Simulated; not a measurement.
**Is this In2O stable against decomposition?**

All numbers below come from an electronic-structure code, DFT PBE, scalar-relativistic, plane waves, PAW. Settings: cutoff 420 eV, Γ-centred meshes spaced at most about 0.3 Å⁻¹, and about 0.25 Å⁻¹ or finer for metals (2π included), Gaussian smearing. No spin polarisation.

The zero of energy is the elements' standard structures at the same level (O₂ as a molecule); no fitted shifts are applied.

Temperature and zero-point effects are left out.

The competitors are the elements and 1 reference phase of this chemical system (from databases or known types: In2O3), relaxed at the same level; other known phases may be missing.

The candidate was reached from: ordered vacancies on the anion sites of caesium chloride.

Space group P4/mmm (No. 123). a = 4.300 Å, b = 4.300 Å, c = 3.289 Å, α = 90.00°, β = 90.00°, γ = 90.00°
| atom | site | symmetry | x | y | z |
| --- | --- | --- | --- | --- | --- |
| In | 2f | mmm. | 0.0000 | 0.5000 | 0.0000 |
| O | 1d | 4/mmm | 0.5000 | 0.5000 | 0.5000 |

Question: Into what would it decompose?

Answer: Its formation energy is -0.245 eV/atom. The lowest competing mixture at this composition is this:

| phase | space group | source | share of atoms | ΔE_f (eV/atom) |
| --- | --- | --- | --- | --- |
| In | - | element | 0.4444 | -0.0017 |
| In2O3 | Ia-3 (No. 206) | Materials Project | 0.5556 | -1.556 |

The lowest database cell of In (-0.0017) lies slightly below the reference, hence the non-zero entry.

The mixture lies at -0.865 eV/atom, and the candidate lies 0.62 eV/atom above it. The candidate matches no cell in the subsets of the Crystallography Open Database and the Materials Project at hand. A phase this far over the hull is unlikely to be made.
